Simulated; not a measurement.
The relaxed structure here is a generated cell of Pb: the first start was made by placing the elements on the sites of a structure type, and the end was not matched to a known phase here, so it may be hypothetical. Known forms of Pb include space group No. 225.

A relaxed structure of Pb. Space group P6₃/mmc (No. 194), AFLOW prototype A_hP4_194_f (as in C). Method: PBEsol (plane waves to 420 eV, PAW, scalar-relativistic).

```xyz
4
Lattice="4.8665 0.0000 0.0000 -2.4332 4.2145 0.0000 0.0000 0.0000 8.0335" Properties=species:S:1:pos:R:3 pbc="T T T"
Pb     0.0000     2.8097     0.5069
Pb     2.4332     1.4048     4.5237
Pb     2.4332     1.4048     7.5266
Pb     0.0000     2.8097     3.5098
```

| Property | Result |
|---|---|
| Volume per atom | 41.19 Å³ |
| Band gap | no gap (metallic) |
| Density of states at the Fermi level | about 0.37 states/eV/atom (0.05 eV Fermi–Dirac broadening, 11×11×6 k-mesh) |
| Shortest distances | Pb–Pb 2.99 Å |
| k-mesh | 11×11×6 |

Band energies at high-symmetry points (eV from the Fermi level; labels of this space group; no spin-orbit coupling), from −5 eV up to 2.2 eV:

| point | energies |
|---|---|
| Γ | -3.99 -1.07 -0.74 -0.74 0.29 0.47 0.47 |
| M | -2.96 -1.92 -1.59 -0.74 0.40 0.56 |
| K | -3.14 -2.13 -2.13 -1.89 2.04 |
| A | -0.39 -0.39 -0.26 -0.26 -0.26 -0.26 |
| L | -1.70 -1.70 -1.43 -1.43 0.09 0.09 2.13 2.13 |
| H | -2.63 -2.63 -1.19 -1.19 0.52 0.52 |

No spin polarisation in the result.

The run could not lose the symmetry of its start, so the end can be a saddle point.
